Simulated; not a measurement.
The cell whose phonons are given is a generated cell of Pt: the first start was made by placing the elements on the sites of a structure type, and the end was not matched to a known phase here, so it may be hypothetical. Known forms of Pt include space group No. 225.

Phonons of a relaxed structure of Pt by density-functional perturbation theory (low response-accuracy setting, no LO–TO term) at Γ and zone-boundary points with q components 0 or ½ of the primitive reciprocal vectors. All values below come from PBEsol (plane waves to 420 eV, PAW, scalar-relativistic). Γ-centred k-mesh 10×10×14, Fermi–Dirac smearing 0.05 eV. The values are rounded to 5 cm⁻¹; in metals and narrow-gap cells they move by 10 % and more with mesh and smearing.

```yaml
crystal:
  lattice:
    - [4.47020, 0.00000, 0.00000]
    - [-2.23510, 3.87131, 0.00000]
    - [0.00000, 0.00000, 2.66790]
  atoms:
    - { symbol: Pt, position: [0.00000, 0.00000, 0.00000] }
    - { symbol: Pt, position: [0.33333, 0.66667, 0.50000] }
    - { symbol: Pt, position: [0.66667, 0.33333, 0.50000] }
```

Space group P6/mmm (No. 191).

```json
[
 {"q": "Γ", "wavenumbers (cm⁻¹; i marks imaginary)": "60i, 0 (×3), 75, 105 (×2), 165 (×2)"},
 {"q": "M (½, 0, 0)", "wavenumbers (cm⁻¹; i marks imaginary)": "30i, 5i, 5, 60, 75, 85, 130, 165, 190"},
 {"q": "A (0, 0, ½)", "wavenumbers (cm⁻¹; i marks imaginary)": "15i (×2), 85 (×2), 135, 170 (×2), 180, 185"},
 {"q": "L (½, 0, ½)", "wavenumbers (cm⁻¹; i marks imaginary)": "30, 80, 85, 90, 140, 160, 165, 170, 195"}
]
```

**Question.** What do these wavenumbers say about the structure?

**Answer.** It is dynamically unstable: imaginary modes at Γ (60i cm⁻¹), M (½, 0, 0) (30i cm⁻¹), A (0, 0, ½) (15i cm⁻¹).

**Question.** The atoms are displaced along the most unstable mode at Γ (largest move 0.15 Å) and cell and atoms are relaxed. What results?

**Answer.** The pattern moves Pt by 1.00 (largest amplitude of each element, relative to the largest of all) and lowers the symmetry to P-3m1 (No. 164) in a cell of 3 atoms. On relaxation it does not go back: it reaches Im-3m (No. 229), bcc (W type), 0.05 eV/atom below the parent; volume -1.2 %. The trigonal symmetry of the start holds it there: bcc Pt is a hypothetical form, unstable to the tetragonal shear that leads to fcc, and that shear is forbidden in P-3m1.

Pt is modelled in the cubic space group Im-3m (No. 229), the bcc (W type) structure, Pearson symbol cI2. Lattice parameters: a = b = c = 3.121 Å, α = β = γ = 90.00°. Pt on 2a is coordinated by 8 Pt at 2.703 Å and 6 Pt at 3.121 Å. (Neighbours: up to the widest gap in distance over summed covalent radii, below 1.35, at either atom.)
(The calculation used a cell of 1 atom; values per cell refer to that cell.)

**Question.** The atoms are displaced along the most unstable mode at M (½, 0, 0) (largest move 0.15 Å) and cell and atoms are relaxed. What results?

**Answer.** The pattern moves Pt by 1.00 (largest amplitude of each element, relative to the largest of all) and lowers the symmetry to Pmmn (No. 59) in a cell of 6 atoms. On relaxation it does not go back: it reaches Fm-3m (No. 225), fcc (Cu type), 0.17 eV/atom below the parent; volume -2.3 %.

Space group Fm-3m (No. 225); a = b = c = 3.9183 Å, α = β = γ = 90.00°

```json
[
 {"atom": "Pt", "site": "4a", "symmetry": "m-3m", "x": "0.0000", "y": "0.0000", "z": "0.0000"}
]
```
(The calculation used a cell of 1 atom; values per cell refer to that cell.)

All runs were done without spin polarisation.
